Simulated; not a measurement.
**RaIn2 (AlB2-type structure)**

Level of theory: DFT, PBEsol, scalar-relativistic, no spin polarisation; plane waves to 600 eV with PAW datasets, 8×8×6 k-mesh, Gaussian smearing of 0.05 eV; PAW files: the program's generated set soft_2.

```
Ra In
1.0
     4.88893    0.00000    0.00000
    -2.44447    4.23394    0.00000
     0.00000    0.00000    5.33059
Ra In
1 2
Direct
  0.00000 0.00000 0.00000
  0.33333 0.66667 0.50000
  0.66667 0.33333 0.50000
```

The cell came from substitution into a structure type; no database entry of this phase was matched, which doesn't show that none exists.

The cell has space group P6/mmm (read at 0.01 Å). In it the stress is 0.03, 0.03, -0.01, 0.00, 0.00, 0.00 GPa and the largest force component 0.000 eV/Å. Each change below starts from this cell, without further relaxation. Stress is in GPa, positive in compression, in the order xx, yy, zz, yz, xz, xy; energies are counted from the cell above and are free energies with the smearing's entropy, which match forces and stress in a metal.

Q: What happens when atom 3 (In) is moved by 0.08 Å along x?

A: The energy changes by 16.2 meV per cell, and the force on it along the shift is -0.409 eV/Å (−F/u = 5.11 eV/Å²). Stress: 0.19, 0.13, -0.05, 0.00, 0.00, 0.57.
| atom | Fx (eV/Å) | Fy | Fz |
| --- | --- | --- | --- |
| Ra1 | 0.053 | -0.004 | 0.000 |
| In2 | 0.356 | 0.038 | 0.000 |
| In3 | -0.409 | -0.034 | 0.000 |
In a harmonic crystal the energy would rise by −½F·u = ½ × 5.11 × 0.08² eV = 16.3 meV, which matches.

Q: A single strain component, atoms carried along, gave the stress -0.19, -0.63, -0.19, 0.00, 0.00, 0.00. Which component, and about how large?

A: An engineering strain of 1 % in yy; the energy changes by 2.1 meV per cell.

For elements this heavy, spin–orbit coupling would shift levels and gaps; it isn't included here.

Cost: 3 timed runs behind this (PBEsol single point; inputs of 3 atoms) took 6.5 to 11 s of wall time each, on 4 threads (processor not recorded). The program was a development build.
